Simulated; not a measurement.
An acoustic mirror alternates quarter-wave layers of high and low impedance; the larger the ratio, the fewer layers.

bcc W serves as the reference. Each row is paired with the reference. Frequency 2 GHz, 3 pairs, polycrystalline averages.

Where the numbers come from: density: PBE, relaxed cell; longitudinal speed: PBE, elastic tensor, Hill average.

Runs started from generated or typed cells of the structure named: bcc W; CdS. Whether these are the forms stable at ambient conditions was not checked: SrCdSiS4 (Ama2, oS28). Spin–orbit coupling is left out unless named.

Model: Z = ρ v_l; layer = v_l/4f; ratio = larger Z over smaller Z; isolation ≈ 20 × 3 × log₁₀(ratio), up to a constant set by the substrate.

```csv
crystal,density (g/cm³),v_l (km/s),impedance (MRayl),quarter wave (nm),impedance ratio,isolation (dB)
"bcc W, reference",18.92,5.14,97.25,643,1.000,0
SrF2 (fluorite),4.15,5.07,21.04,634,3.004,29
"SrCdSiS4 (Ama2, oS28)",3.42,4.17,14.26,521,6.820,50
PbS (rock salt),7.33,3.57,26.17,446,3.716,34
CdS (wurtzite),4.61,4.07,18.76,509,5.184,43
```

**Question.** Check the column «impedance ratio» against the rules: one row is wrong, and what depends on it inherits the slip. Find and correct it.

**Answer.** The row of SrF2 shows 3.004. From its own inputs, impedance ratio: larger of 21.04/97.25 and its inverse = 4.622. Carried on: isolation: 20 × 3 × log₁₀(4.622) = 40 dB. The other rows agree with the rules.

With the correction: Ranking by impedance ratio, highest first: SrCdSiS4 (Ama2, oS28) (6.820 ± 0.44), CdS (5.184 ± 0.33), SrF2 (4.622 ± 0.30), PbS (3.716 ± 0.24). The ± follows from allowances picked for this note (density 4 %, longitudinal speed 5 %), carried to first order and added in quadrature, each row's own inputs moving alone; ≈ joins neighbours closer than their two ± added in quadrature.

Sputtered films are textured or amorphous and softer than these crystals; shear waves need a mirror of their own. Where several phases of a formula are at hand, those over 0.1 eV/atom above the lowest were not drawn (by r²SCAN where it compared them, else by the largest value; a layered or molecular lowest phase counts only with a dispersion term); other phases could lie lower still. Rows are a sample by related chemistry or structure, familiar materials first, kept where one row at least reaches a ratio of 2.5. Limits of the draw: impedance over 8 MRayl; for moduli and speeds, an anisotropy index under 2.5, no layered crystals; no unfamiliar magnets, and cubic perovskites only if shown or known to be stable. As a rule kept out of such tables: 4f compounds, open-shell compounds run without a Hubbard term, cells found unstable in the tests at hand, cells close to a higher symmetry, and runs set to a pressure or over 12 % in volume from the crystal's fullest run.
